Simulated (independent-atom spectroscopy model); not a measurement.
# Ion backscattering of LaI

Material: LaI, density 6.799 g/cm³ (from a cell in the Crystallography Open Database). Calculated for a thin film: kinematic factor at the mean atomic weight, Rutherford cross section in the laboratory frame with L'Ecuyer screening, area = atoms × cross section. Energy loss, isotope splitting and nuclear resonances are left out, resolution is ideal, and atoms about as light as the ion give no peak.

Conditions: 2.3 MeV ⁴He ions, scattering angle 165°.

```
energy (keV)  assignment  relative intensity  kinematic factor  cross section (b/sr)
        2032           I                86.5            0.8833                  2.82
        2054          La               100.0            0.8929                  3.26
```
